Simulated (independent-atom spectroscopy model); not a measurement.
## YbCrO₃: ion backscattering

Material: YbCrO₃, density 8.5 g/cm³ (from a DFT-relaxed cell). Simulated ion backscattering from a thin film (Rutherford cross sections with L'Ecuyer screening, mean atomic weights, no energy loss or resonances); ideal resolution, and atoms about as light as the ion give no peak.

Conditions: 2 MeV ⁴He ions, scattering angle 165°.

```
energy (keV)  assignment  relative intensity  kinematic factor  cross section (b/sr)
         732           O                 3.5            0.3659                0.0757
        1477          Cr                11.8            0.7384                 0.761
        1826          Yb               100.0            0.9131                  6.47
```
